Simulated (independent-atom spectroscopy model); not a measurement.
Electron backscattering and penetration of ScF₃

Material: ScF₃, density 2.393 g/cm³ (from a cell in the Crystallography Open Database). Monte Carlo simulation with 6000 electron tracks, free-atom Dirac elastic cross sections and the Joy-Luo stopping power; no straggling, secondaries or channelling.

Beam tilt 0° from the normal.

```
beam (keV)  backscatter coefficient  mean exit energy / beam energy  depth holding 99 % of tracks (nm)  median deposition depth (nm)  radius holding 90 % of exits (nm)
         2                     0.18                            0.62                                 84                            29                                 46
         3                     0.17                            0.62                                160                            57                                 85
        10                     0.16                            0.62                               1100                           420                                690
```

Run: 0.54 s of CPU time on 1 thread of Intel(R) Xeon(R) Processor @ 2.60GHz (shared host), peak memory 0.87 GiB.
